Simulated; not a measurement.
Input:

BAs:
Space group F-43m (No. 216); a = b = c = 4.809 Å, α = β = γ = 90.00°

| atom | site | symmetry | x | y | z |
|---|---|---|---|---|---|
| As | 4c | -43m | 0.2500 | 0.2500 | 0.2500 |
| B | 4a | -43m | 0.0000 | 0.0000 | 0.0000 |
(The calculation used a cell of 2 atoms; values per cell refer to that cell.)

This is the PBE-relaxed structure.

Q: All from PBE (plane waves, PAW), unless another level is named. Predict the largest static χ(2) component.

A: 37 pm/V.

Q: Give the static dielectric constant ε0 (ions relaxed, cell fixed).

A: 9.94.

Q: Give the electronic dielectric constant ε∞ (DFPT).

A: 9.86.

Q: Give the Born charges (a third of the trace).

A: As +0.44, B -0.44 e.

Q: Predict the Bader charges.

A: As -0.12, B +0.12 e.

Symmetry was held in the PBE relaxation; phonons on a q-mesh show no instability. Scalar-relativistic: spin–orbit coupling is off unless named, which matters more the heavier the elements.

Potentials: the later of the program's two PAW sets.
